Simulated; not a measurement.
In DFT-PBE with PAW potentials, NaBi in the L1₀ or tetragonal B2 structure (P4/mmm) relaxes to a = 3.422 Å, c = 4.958 Å. Na has 12 nearest neighbours from 3.42 Å (cuboctahedral); Bi has 12 nearest neighbours from 3.42 Å (cuboctahedral). Its formation energy from the elements is -30 kJ/mol-atom, with no fitted shifts.

Electronic character: metallic (no gap).

The workflow started from a Materials Project entry (that database holds measured and hypothetical structures alike); the Crystallography Open Database copy checked does not list it. With Na and Bi taken as one species the cell has the higher symmetry Fm-3m, so it may be an ordered model of a mixed-site phase. Whether it is the stable phase at ambient conditions was not checked. The PBE relaxation kept the symmetry of its start; whether a distortion lowers the energy is not shown. Axis ratios of metals converge slowly with the k-mesh, so a and c are less sure than the volume. The references are the lowest solids computed at this level, not always the standard phases. Scalar-relativistic: spin–orbit coupling is off unless named, which matters more the heavier the elements.

Potentials: the later of the program's two PAW sets.
